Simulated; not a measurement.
The cell whose phonons are given is a generated cell of Bi: the first start was made by placing the elements on the sites of a structure type, and the end was not matched to a known phase here, so it may be hypothetical. Known forms of Bi include space group No. 166.

Phonons of a relaxed structure of Bi by density-functional perturbation theory (low response-accuracy setting, no LO–TO term) at Γ and zone-boundary points with q components 0 or ½ of the primitive reciprocal vectors. All values below come from PBE (plane waves to 420 eV, PAW, scalar-relativistic). Γ-centred k-mesh 16×16×8, Fermi–Dirac smearing 0.05 eV. The values are rounded to 5 cm⁻¹; in metals and narrow-gap cells they move by 10 % and more with mesh and smearing.

```yaml
crystal:
  lattice:
    - [3.52787, 0.00000, 0.00000]
    - [-1.76393, 3.05522, 0.00000]
    - [0.00000, 0.00000, 5.88063]
  atoms:
    - { symbol: Bi, position: [0.33333, 0.66667, 0.25000] }
    - { symbol: Bi, position: [0.66667, 0.33333, 0.75000] }
```

Space group P6₃/mmc (No. 194), hcp (Mg type).

| q | wavenumbers (cm⁻¹; i marks imaginary) |
|---|---|
| Γ | 5i (×2), 0 (×3), 50 |
| M (½, 0, 0) | 5, 15, 45 (×2), 60 (×2) |
| A (0, 0, ½) | 20 (×4), 60 (×2) |
| L (½, 0, ½) | 20i (×2), 30 (×2), 60 (×2) |

Weak imaginary modes at L (½, 0, ½) (20i cm⁻¹); so soft a mode may come from the coarse k-mesh, and no lower structure confirms it here.

No spin polarisation in the result.
